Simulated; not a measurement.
An input:

Input:
```yaml
crystal:
  lattice:
    - [4.6380499701, 1.6717480574, 0.0]
    - [-4.6380499701, 1.6717480574, 0.0]
    - [-3.7875330337, 0.0, 6.7279793915]
  atoms:
    - { symbol: Nb, position: [0.1569125722, 0.8430874278, 0.1956815548] }
    - { symbol: Nb, position: [0.8430874278, 0.1569125722, 0.8043184452] }
    - { symbol: As, position: [0.8589319717, 0.1410680283, 0.4714223832] }
    - { symbol: As, position: [0.1410680283, 0.8589319717, 0.5285776168] }
    - { symbol: As, position: [0.5947037117, 0.4052962883, 0.8917628359] }
    - { symbol: As, position: [0.4052962883, 0.5947037117, 0.1082371641] }
kpoints:
  mp_grid: { grid: [13, 13, 6] }
basis: { xc_grid: 2 }
hamiltonian:
  xc: lda
  pseudopotentials: { kind: paw }
scf:
  occupations: { method: gaussian, width: 0.05 }
relax:
  f_tol: 0.002
  max_steps: 60
  cell: { stress_tol: 0.015 }
output: { eigenvalues: true }
```

Question: How many symmetry operations and irreducible k-points will the run report?

Answer: 4 operations, 280 of 1014 k-points.

Question: With a cutoff of 420 eV, how many plane waves at Γ?

Answer: 2049.

It took around 5 core-minutes (rough) on shared server cores.

Space group C2/m. The first step of the workflow began from a Materials Project structure, measured or hypothetical; the Crystallography Open Database files this formula in space group No. 12, but the cells were not matched. Whether it is the stable phase at ambient conditions was not checked. Symmetry was held in the LDA relaxation; its stability against distortions is not shown here. No spin polarisation was allowed.

Potentials: the later of the program's two PAW sets.

The program is a plane-wave DFT code.
